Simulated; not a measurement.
Polymorphs of BaSiGe

Method: DFT PBE, scalar-relativistic, plane waves, PAW. Settings: cutoff 420 eV, Γ-centred meshes spaced at most about 0.3 Å⁻¹, and about 0.25 Å⁻¹ or finer for metals (2π included), Gaussian smearing. No spin polarisation.

The zero of energy is the elements' standard structures at the same level; no fitted shifts are applied.

All energies are static (0 K, no zero-point motion). The comparison covers the computed candidates alone.

Invented guesses were relaxed alike, and ends that match in structure were merged. ΔE counts from the first row. Coordination counts Ge atoms around Ba and Si (those within 1.25 times the shortest such distance or 1.15 times the sum of covalent radii; the shortest distance is added where it is long for a bond). The ends were matched against large subsets of the Crystallography Open Database and the Materials Project, so a missing match doesn't prove that a structure is unreported.

| # | reached from | type and space group | atoms | Å³/atom | coordination | ΔE (meV/atom) | gap on mesh (eV) | in databases | checks |
| --- | --- | --- | --- | --- | --- | --- | --- | --- | --- |
| 1 | CaCuSi type (P-6m2) | P-6m2 (No. 187) | 3 | 27.3 | Ba 6, Si 3 | 0 | 0.00 | no match | imaginary modes on a 2×2×2 q mesh (to 41i cm⁻¹) |
| 2 | TbCoC type (Pmmm), changed on relaxing | P4/mmm (No. 123) | 3 | 35.0 | Ba 8 from 4.1 Å, Si 2 | 373 | 0.00 | no match | - |
| 3 | DyCoC type (P4/mmm) | P4/mmm (No. 123) | 3 | 35.2 | Ba 4, Si 2 | 414 | 0.00 | no match | - |
| 4 | LiHPd type (P4/mmm) | P4/mmm (No. 123) | 3 | 28.3 | Ba 8 from 4.0 Å, Si 4 | 530 | 0.00 | no match | - |
| 5 | random cell | P-6m2 (No. 187) | 3 | 52.7 | Ba 3, Si 6 from 4.4 Å | 1849 | 0.00 | no match | - |

The lowest: Space group P-6m2 (No. 187), hexagonal, a = 4.379 Å, c = 4.931 Å. Around Ba lie 6 Ge at 3.53 Å and 6 Si at 3.53 Å; Si has 3 Ge at 2.53 Å and 6 Ba at 3.53 Å; around Ge lie 3 Si at 2.53 Å and 6 Ba at 3.53 Å. Its energy over the elements is −0.39 eV/atom. It lies below the elements, which doesn't yet make it stable against other compounds or structures. An observed structure of this formula, if there is one, may be missing.

```cif
data_structure
_symmetry_space_group_name_H-M 'P-6m2'
_symmetry_Int_Tables_number 187
_cell_length_a 4.3788
_cell_length_b 4.3788
_cell_length_c 4.9311
_cell_angle_alpha 90.000
_cell_angle_beta 90.000
_cell_angle_gamma 120.000
_cell_volume 81.88
loop_
_atom_site_label
_atom_site_type_symbol
_atom_site_symmetry_multiplicity
_atom_site_Wyckoff_symbol
_atom_site_fract_x
_atom_site_fract_y
_atom_site_fract_z
_atom_site_occupancy
Ba1 Ba 1 a 0.00000 0.00000 0.00000 1
Si1 Si 1 d 0.33333 0.66667 0.50000 1
Ge1 Ge 1 f 0.66667 0.33333 0.50000 1
```

The second: Space group P4/mmm (No. 123), tetragonal, a = 4.701 Å, c = 4.756 Å. Ba is surrounded by 4 Si at 3.32 Å and 8 Ge at 4.09 Å; Si is surrounded by 2 Ge at 2.38 Å and 4 Ba at 3.32 Å; Ge is surrounded by 2 Si at 2.38 Å. The shortest distance is 2.53 Å (Si–Ge) in the first and 2.38 Å (Si–Ge) in the second. Cells relaxed within their symmetry can be saddle points. Some structure types and database cells were kept out of the candidates from the start, so a known form may be missing.
